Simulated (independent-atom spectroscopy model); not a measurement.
# Angle-resolved photoemission from 6.1 nm LiNbO₃ on Al₂O₃

Calculated: angle-resolved photoelectron peak ratio of a uniform film on a substrate, with effective attenuation lengths from TPP-2M inelastic mean free paths (nominal band gaps) corrected for elastic scattering by the single-scattering albedo, Dirac-Hartree-Slater cross sections, magic-angle geometry in the dipole approximation. Angles are from the surface normal. Film LiNbO₃ (4.64 g/cm³) on Al₂O₃ (3.95 g/cm³), photon energy 1486.7 eV, peaks Nb 3p3/2 (film) and Al 2s (substrate).

Attenuation lengths: 1.92 nm for the film peak in the film, 2.26 nm for the substrate peak in the film and 2.81 nm in the substrate.

The ratio is R = R∞·[1 − exp(−d/(L_f cos θ))]/exp(−d/(L_s cos θ)), with L_f and L_s the first two lengths and R∞ = 2.038 the ratio of the bulk signals, which holds the third.

```csv
emission angle (°),film/substrate ratio
0,29.0
10,30.3
20,34.7
30,44.7
40,67.8
45,91.4
50,134
55,224
```
